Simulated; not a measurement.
W₂CCl₂:
```xyz
5
Lattice="3.1193 0.0000 0.0000 -1.5596 2.7014 0.0000 0.0000 0.0000 39.0000" Properties=species:S:1:pos:R:3 pbc="T T F"
Cl     0.0000     0.0000    16.4382
W      1.5596     0.9005    18.3386
C      0.0000     0.0000    19.5000
W      0.0000     1.8009    20.6614
Cl     0.0000     0.0000    22.5618
```
Free-standing layer in the xy plane with vacuum along z and no interaction between images.

Relaxed with PBE. Special points in fractions of this cell's reciprocal vectors: Γ (0.000, 0.000, 0.000); M (0.500, 0.000, 0.000); K (0.333, 0.333, 0.000).

**Question.** List the band energies nearest the Fermi level at these points for DFT-PBE with PAW potentials.

**Answer.** In eV from the Fermi level; about four levels below and three above (degenerate sets whole), none deeper than 8.9 eV; points with the same levels are listed once.

```
k                          below           above
-  -----------------------------  --------------
Γ        -1.07 -1.07 -0.43 -0.43  1.38 1.38 1.96
M        -4.68 -4.18 -4.00 -3.67  0.50 1.13 1.27
K  -5.71 -5.71 -4.43 -1.87 -1.87  0.38 0.86 0.86
```

Space group P-3m1 (M2XT2 MXene (hcp sites)-type). The layer was typed in or built on a layer type; whether it exists free-standing was not checked. The PBE relaxation kept the symmetry of its start; its stability against distortions is not shown here. No spin polarisation was allowed. Scalar-relativistic: spin–orbit coupling is off unless named, which matters more the heavier the elements.

Potentials: the later of the program's two PAW sets.
